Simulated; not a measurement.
Two states of MnSe

```yaml
crystal:
  lattice:
    - [2.70894, 5.41789, 2.70894]
    - [2.70894, 0.00000, 2.70894]
    - [-2.70894, 0.00000, 2.70894]
  atoms:
    - { symbol: Mn, position: [0.00000, 0.00000, 0.00000] }
    - { symbol: Mn, position: [0.50000, 0.00000, 0.50000] }
    - { symbol: Se, position: [0.00000, 0.50000, 0.50000] }
    - { symbol: Se, position: [0.50000, 0.50000, 0.00000] }
```

Single point with r2SCAN. Cutoff 500 eV, PAW datasets, 6×6×6 Γ-centred k mesh, fermi-dirac filling (width 0.1 eV).

State A: Mn1 up, Mn2 down (collinear spin). State B: Mn1 up, Mn2 up (collinear spin).

Q: Which state is lower, and how do they differ?

A: State A is lower by 11.5 meV an atom at zero smearing; in free energy at this smearing B lies +10.1 meV an atom from A.

```json
{"state": "A", "free energy (meV/atom)": "0.0", "largest moment in a small sphere (μB)": "4.46", "net moment (μB/cell)": "0.00", "gap on mesh (eV)": "0.32", "pressure (GPa)": "1.4", "largest force (eV/Å)": "0.00"}
{"state": "B", "free energy (meV/atom)": "10.1", "largest moment in a small sphere (μB)": "4.49", "net moment (μB/cell)": "9.91", "gap on mesh (eV)": "metal", "pressure (GPa)": "1.8", "largest force (eV/Å)": "0.00"}
```

Origin: a known structure type with other elements, at an estimated volume, so it need not be a known compound. Caveats: the k mesh is coarse if the cell is a metal.

Timing: of two timed runs behind this (inputs of 4 atoms), the shorter needed 4.3 min of wall time and the longer 4.5 min, on one thread (processor not recorded). The program was a development build.
